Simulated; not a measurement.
GdN (rock salt), relaxed and computed with several functionals (plane waves, PAW).

```csv
functional,a (Å),ΔH_f (eV/atom),B₀ by P(V) fit (GPa)
r²SCAN,4.974,-1.77,158
PBE,4.984,-1.55,147
PBEsol,4.923,-1.70,159
```

The 4f shell is in the valence, and the state reached may lie above the lowest one. Spin orders computed, not proven ground states: GdN, rock salt with r²SCAN ferromagnetic; GdN, rock salt with PBE ferromagnetic; GdN, rock salt with PBEsol ferromagnetic. All cells were relaxed under the symmetry of their starts (and spin orders); stability against distortions was not tested throughout. No Hubbard U is applied. Spin–orbit coupling is left out wherever it is not named.

Potentials: the later of the program's two PAW sets.

The program is a plane-wave DFT code.

Formation energies count from the lowest solids of the elements computed at the same level, not from gases.
